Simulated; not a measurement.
Input file for the program:

Input:
```yaml
crystal:
  lattice:
    - [2.2539447556, -3.8178686514, 0.0]
    - [2.2539447556, 3.8178686514, 0.0]
    - [0.0, 0.0, 4.5090023841]
  atoms:
    - { symbol: Ga, position: [0.6558200668, 0.3441799332, 0.4167614517] }
    - { symbol: Ga, position: [0.3441799332, 0.6558200668, 0.5832385483] }
    - { symbol: Ga, position: [0.8441799332, 0.1558200668, 0.9167614517] }
    - { symbol: Ga, position: [0.1558200668, 0.8441799332, 0.0832385483] }
kpoints:
  mp_grid: { grid: [11, 11, 9] }
  band_path:
    path:
      - [[0.0, 0.0, 0.0], [-0.5, 0.5, 0.0], [-0.3371333832, 0.6628666168, 0.0]]  # Γ-Y-C_0
      - [[0.3371333832, 0.3371333832, 0.0], [0.0, 0.0, 0.0], [0.0, 0.0, 0.5], [0.3371333832, 0.3371333832, 0.5]]  # Σ_0-Γ-Z-A_0
      - [[-0.3371333832, 0.6628666168, 0.5], [-0.5, 0.5, 0.5], [-0.5, 0.5, 0.0]]  # E_0-T-Y
      - [[0.0, 0.0, 0.0], [0.0, 0.5, 0.0], [0.0, 0.5, 0.5], [0.0, 0.0, 0.5], [-0.5, 0.5, 0.5]]  # Γ-S-R-Z-T
    npoints: 10
basis: { xc_grid: 2 }
hamiltonian:
  xc: pbe
  dispersion: d3bj
  pseudopotentials: { paw: { folder: ./paw }, kind: paw }
scf:
  n_extra_bands: 8
  convergence: { dr2_threshold: 0.0000000001 }
  occupations: { method: gaussian, width: 0.1 }
checkpoint: { write: metal.run }
output:
  forces: true
  stress: true
  eigenvalues: true
  cutoff_correction: 700 eV
  dos:
    e_range: [-15.0, 12.0]
    de: 0.05
    nscf_kmesh: { grid: [16, 16, 14] }
    projected: { site_lists: { cell: [Ga] } }
```

Output (shortened):

```
Pseudopotential: Ga, paw, valence charge 13
Functional definition: PBE
Crystal: 4 atoms, lattice volume = 77.602 Å³
Basis set: ecut = 420 eV, 1517 PW (Γ), exchange–correlation on 60×60×64 points (8 copies of the dense FFT grid, shifted against one another)
Bands: 34, of which v1, the nominal top of the filled ones, is band 26 counted from 1 (25 counted from 0)
Symmetry: 8 space group operations
Space group: Cmce (ITA 64), of the structure as read, at distance tolerance 4.3e-5 Å
k-points: 180 of 1089
SCF iter   1: F=—  HF=-15133.286884 eV  |F-HF|=—  |Δ(HF+E_count)|=         —  Δρ=2.92e-2  dr2=4.02e-1  ethr=3.10e-3  ⟨swp⟩=5.6  Hψ=22554  notcnv=0  defer=28
preconditioner: auto → Kerker (q_TF=auto, 2.552 Å⁻¹)
SCF iter   2: F=—  HF=-15133.246962 eV  |F-HF|=—  |Δ(HF+E_count)|=   3.99e-2  Δρ=2.06e-2  dr2=1.65e-1  ethr=7.74e-4  ⟨swp⟩=2.1  Hψ=12044  notcnv=0  defer=420
SCF iter   3: F=—  HF=-15133.278575 eV  |F-HF|=—  |Δ(HF+E_count)|=   3.16e-2  Δρ=6.47e-3  dr2=2.93e-2  ethr=3.17e-4  ⟨swp⟩=2.9  Hψ=10075  notcnv=0  defer=420
SCF iter   4: F=—  HF=-15133.272570 eV  |F-HF|=—  |Δ(HF+E_count)|=   6.00e-3  Δρ=1.70e-3  dr2=3.96e-3  ethr=5.63e-5  ⟨swp⟩=2.0  Hψ=11400  notcnv=0  defer=420
SCF iter   5: F=—  HF=-15133.272508 eV  |F-HF|=—  |Δ(HF+E_count)|=   6.24e-5  Δρ=7.66e-4  dr2=3.82e-4  ethr=7.61e-6  ⟨swp⟩=2.0  Hψ=10371  notcnv=0  defer=420
SCF iter   6: F=—  HF=-15133.272532 eV  |F-HF|=—  |Δ(HF+E_count)|=   2.41e-5  Δρ=1.66e-4  dr2=3.24e-5  ethr=7.35e-7  ⟨swp⟩=2.0  Hψ=10331  notcnv=0  defer=420
SCF iter   7: F=—  HF=-15133.272545 eV  |F-HF|=—  |Δ(HF+E_count)|=   1.30e-5  Δρ=5.52e-5  dr2=1.29e-6  ethr=6.24e-8  ⟨swp⟩=2.0  Hψ=10389  notcnv=0  defer=420
SCF iter   8: F=—  HF=-15133.272546 eV  |F-HF|=—  |Δ(HF+E_count)|=   1.48e-6  Δρ=2.62e-5  dr2=3.28e-7  ethr=2.48e-9  ⟨swp⟩=2.0  Hψ=10391  notcnv=0  defer=420
SCF iter  11: F=-15133.272546 eV  HF=-15133.272546 eV  |F-HF|=1.46e-11  |Δ(HF+E_count)|=  1.53e-10  Δρ=1.27e-7  dr2=1.25e-11  ethr=1.00e-12  ⟨swp⟩=8.4  Hψ=26121  notcnv=0
SCF 1 converged in 11 iterations: F = -15133.272546 eV  dr2 = 1.25e-11
NSCF: frozen V_eff on 114 k-points
NSCF: frozen V_eff on 584 k-points
SCF converged after 11 iterations
Free energy (F): -15133.272546 eV
Harris-Foulkes:  -15133.272546 eV  (|F-HF|=1.46e-11)
Internal energy: -15133.267976 eV  (E = F + TS)
E sigma→0 (E₀):  -15133.270261 eV
Entropy (-TS):   -0.004570 eV (-1.143 meV/atom)
Estimated correction to a cutoff of 700 eV: -0.005745 eV
Fermi energy:    9.147828 eV
--- Per-component energies (eV) ---
  E_band       = -173.483675
  E_kinetic    = 446.451719
  E_local      = -5480.122533  (includes V_loc(G=0)·N_el)
  E_nonlocal   = -381.712269
  E_hartree    = 3534.640541
  E_xc         = -255.038726
  E_vxc        = -225.774452  (∫ρ·V_xc dr)
  E_paw        = -7951.187275  (= ΣΔE_a)
  E_vpaw       = -1601.606310  (= ΣTr[D̂ρ^β])
  E_aug_tail   = -0.000879  (compensation charges beyond the density's cutoff)
  E_ewald      = -5045.102820
  E_disp       = -1.195733  (pairwise vdW)
  E_smearing   = -0.004570  (= −TS)
  E_closure    =  0.000000  (closes the sum)
  Σ components = -15133.272546   (vs F -15133.272546, Δ=0.00e0)
  [band-id]    e_kinetic+e_local+e_nonlocal+2·e_hartree+e_vxc+e_vpaw+e_augmentation_tail = -173.483642   (vs E_band -173.483675, Δ=3.28e-5)
--- Forces (eV/Å), atoms counted from 1 ---
  atom   1  Ga     0.00000000     0.00025202    -0.00021109
  atom   2  Ga     0.00000000    -0.00025202     0.00021109
  atom   3  Ga     0.00000000    -0.00025202    -0.00021109
  atom   4  Ga     0.00000000     0.00025202     0.00021109
  max |Σ_I F_I| component: 0.00e0 eV/Å
--- Stress (GPa, compression-positive) ---
        0.000179       0.000000       0.000000
        0.000000       0.007107       0.000000
        0.000000       0.000000      -0.006221
  P = ⅓ Tr σ = 0.0004 GPa (0.004 kbar)
--- Band table (eV; the first three rows and the last of 180) ---
  k-point 0: bands = ["-5.9674", "-5.9606", "-5.9274", "-5.9101", "-5.8884", "-5.8655", "-5.8020", "-5.7512", "-5.7271", "-5.7063", "-5.7034", "-5.6924", "-5.6805", "-5.6415", "-5.6213", "-5.5674", "-5.5159", "-5.5036", "-5.4780", "-5.3945", "-1.9342", …
  k-point 1: bands = ["-5.9673", "-5.9610", "-5.9207", "-5.9156", "-5.8883", "-5.8611", "-5.8046", "-5.7761", "-5.7213", "-5.7120", "-5.7029", "-5.6844", "-5.6675", "-5.6346", "-5.6332", "-5.5565", "-5.5156", "-5.5031", "-5.4791", "-5.3984", "-1.8420", …
  k-point 2: bands = ["-5.9716", "-5.9426", "-5.9264", "-5.9208", "-5.8874", "-5.8580", "-5.8073", "-5.7901", "-5.7500", "-5.7440", "-5.6740", "-5.6674", "-5.6543", "-5.6318", "-5.6271", "-5.5371", "-5.5145", "-5.5026", "-5.4826", "-5.4105", "-1.5649", …
  k-point 179: bands = ["-5.9962", "-5.9746", "-5.9123", "-5.9033", "-5.9020", "-5.8863", "-5.8501", "-5.8235", "-5.7457", "-5.7132", "-5.6506", "-5.6442", "-5.6077", "-5.5951", "-5.5935", "-5.5709", "-5.5102", "-5.4977", "-5.4643", "-5.4474", "1.1469", …
```

Cost: roughly 80 core-seconds on shared cores.

The cell was relaxed with PBE+D3(BJ) under the symmetry of its start. The pairwise dispersion correction was not fitted to metals. Scalar-relativistic: spin–orbit coupling is off unless named, which matters more the heavier the elements.

Potentials: the earlier of the program's two PAW sets.

The program is a plane-wave DFT code.
